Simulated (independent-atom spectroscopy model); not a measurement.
Calculated: angle-resolved photoelectron peak ratio of a uniform film on a substrate, with effective attenuation lengths from TPP-2M inelastic mean free paths (nominal band gaps) corrected for elastic scattering by the single-scattering albedo, Dirac-Hartree-Slater cross sections, magic-angle geometry in the dipole approximation. Angles are from the surface normal. Film TiSi₂ (3.86 g/cm³) on GaAs (5.32 g/cm³), photon energy 1486.7 eV, peaks Ti 2p3/2 (film) and Ga 2p3/2 (substrate).

Attenuation lengths: 1.87 nm for the film peak in the film, 0.798 nm for the substrate peak in the film and 0.826 nm in the substrate.

Question: The model is R = R∞·[1 − exp(−d/(L_f cos θ))]/exp(−d/(L_s cos θ)), with L_f and L_s the lengths of the film and substrate peaks in the film, and R∞ = 0.5468 the ratio of the two bulk signals. How thick is the film?

```csv
emission angle (°),film/substrate ratio
0,0.247
10,0.253
20,0.272
30,0.309
40,0.377
45,0.432
50,0.510
55,0.630
```

Answer: d = 0.51 nm. At normal emission 1 − exp(−d/L_f) = 0.238 and exp(−d/L_s) = 0.528, which gives R ≈ 0.247.
